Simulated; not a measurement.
In the unnamed program at the LDA level (PAW), HfO₂ in the tetragonal phase (P4_2/nmc; Hf on 2a, O on 4d) relaxes to a = 3.537 Å, c = 5.103 Å. Its formation energy from the elements is -3.63 eV/atom, with no fitted shifts.

The Kohn–Sham gap is 4.49 eV (indirect). The valence maximum lies at A and the conduction minimum at Γ. The electron mass is 0.76, 0.76, 0.98 mₑ (principal values).

The bulk modulus is 2140 kbar. The relaxed-ion elastic constants in GPa are C11 = 418, C12 = 254, C13 = 84.9, C33 = 364, C44 = 37.4, C66 = 191. The elastic constants imply a Debye temperature near 423 K. Perturbation theory gives ε∞ = 5.37 (xx = yy), 4.90 (zz). Letting the ions move raises it to ε0 = 76.2 (xx = yy), 18.1 (zz). Born charges are Hf +5.35, O -2.68 e. The phonon dispersion is stable (no imaginary branch). Without the LO–TO term the highest mode at Γ lies at 676 cm^-1.

This is a known high-temperature phase of the composition, computed here at zero pressure and temperature. The LDA relaxation kept the symmetry of its start. No spin polarisation was allowed. The references are the lowest solids computed at this level, not always the standard phases (solids in place of the gases). Scalar-relativistic: spin–orbit coupling is off unless named, which matters more the heavier the elements.

Potentials: the earlier of the program's two PAW sets. The files were generated under PBE; for other functionals the program regenerates the frozen cores, and for LDA and PBEsol the local potential too.
